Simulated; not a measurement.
Interlayer sliding in a free bilayer taken from bulk TiS₂ (CdI2 type): the upper half of the atoms below is shifted in the plane.

```xyz
6
Lattice="3.4100 0.0000 0.0000 1.7050 2.9531 0.0000 0.0000 0.0000 23.5526" Properties=species:S:1:pos:R:3 pbc="T T T"
S      3.4100     1.9688     7.4878
Ti     0.0000     0.0000     8.8956
S      1.7050     0.9844    10.3007
S      3.4100     1.9688    13.2519
Ti     0.0000     0.0000    14.6571
S      1.7050     0.9844    16.0649
```

In-plane vectors a = (3.410, 0.000) Å, b = (1.705, 2.953) Å, area 10.07 Å². The shift is s times the vector a (length 3.410 Å), so s = 1 restores the start. Atoms relax along the normal only. γ = [E(shift) − E(0)] / area.

These are r2SCAN+rVV10 (plane waves to 500 eV, PAW, scalar-relativistic) values and carry that method's errors. k mesh 16×16×1 (Γ-centred), Fermi-Dirac smearing 0.05 eV. Energies are extrapolated to zero smearing. TiS2 is run without spin polarisation. TiS2 was relaxed with its symmetry unable to fall. γ is measured from zero shift.

```tsv
s	γ (mJ/m²)
0.000	0
0.083	9
0.167	30
0.250	53
0.333	71
0.417	82
0.500	85
0.583	82
0.667	71
0.750	53
0.833	30
0.917	9
```

Does γ have a local minimum between the ends of the line, and at which s?

No computed point is one.

By a periodic cubic spline through the points, what shear stress does the steepest rise of γ from s = 0 correspond to?

0.83 GPa. A slope of 1 mJ/m² per Å is 0.01 GPa.

(The slope of γ gives the shear force per area between the displaced halves; near zero shift its curvature is an elastic stiffness.)
